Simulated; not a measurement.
ZrRh3:
```cif
data_Rh3Zr
_chemical_formula_sum 'Rh3 Zr1'
_space_group_name_H-M_alt 'P 1'
_space_group_IT_number 1
_cell_length_a 4.77472
_cell_length_b 4.77472
_cell_length_c 4.77472
_cell_angle_alpha 131.333
_cell_angle_beta 131.333
_cell_angle_gamma 71.285
loop_
_space_group_symop_operation_xyz
  'x, y, z'
loop_
_atom_site_label
_atom_site_type_symbol
_atom_site_fract_x
_atom_site_fract_y
_atom_site_fract_z
_atom_site_occupancy
Rh1 Rh 0.50000 0.50000 0.00000 1
Rh2 Rh 0.75000 0.25000 0.50000 1
Rh3 Rh 0.25000 0.75000 0.50000 1
Zr1 Zr 0.00000 0.00000 0.00000 1
```

This is the PBEsol-relaxed structure.

Question: All from PBEsol (plane waves, PAW), unless another level is named. Predict the bulk modulus (Birch–Murnaghan fit).

Answer: 2300 kbar.

Question: Give the highest zone-centre frequency.

Answer: 190 cm^-1.

Space group I4/mmm. The cell is a constructed one: a structure type filled with these elements; neither database checked (COD, Materials Project) lists it. COD files the formula under space group No. 221, so this cell is another polymorph or a model. Its standing as an ambient phase is unchecked. Symmetry was held in the PBEsol relaxation; of distortions, only those at the zone centre were tested. No spin polarisation was allowed. As this level gives no gap, phonon frequencies hold no LO–TO term and depend on the k-mesh and smearing (Fermi–Dirac, 0.1 eV here).

Potentials: the earlier of the program's two PAW sets. The files were generated under PBE; for other functionals the program regenerates the frozen cores, and for LDA and PBEsol the local potential too.
